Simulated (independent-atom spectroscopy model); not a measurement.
## Angle-resolved photoemission from 2.4 nm GaAs on SrTiO₃

Simulated: angle-resolved photoelectron peak ratio of a uniform film on a substrate, with effective attenuation lengths from TPP-2M inelastic mean free paths (nominal band gaps) corrected for elastic scattering by the single-scattering albedo, Dirac-Hartree-Slater cross sections, magic-angle geometry in the dipole approximation. Angles are from the surface normal. Film GaAs (5.09 g/cm³) on SrTiO₃ (5.12 g/cm³), photon energy 1486.7 eV, peaks Ga 2p3/2 (film) and O 1s (substrate).

Attenuation lengths: 0.843 nm for the film peak in the film, 1.78 nm for the substrate peak in the film and 1.58 nm in the substrate.

The ratio is R = R∞·[1 − exp(−d/(L_f cos θ))]/exp(−d/(L_s cos θ)), with L_f and L_s the first two lengths and R∞ = 1.637 the ratio of the bulk signals, which holds the third.

```
emission angle (°)  film/substrate ratio
                 0                  5.95
                10                  6.10
                20                  6.56
                30                  7.50
                40                  9.32
                45                  10.9
                50                  13.2
                55                  17.1
```
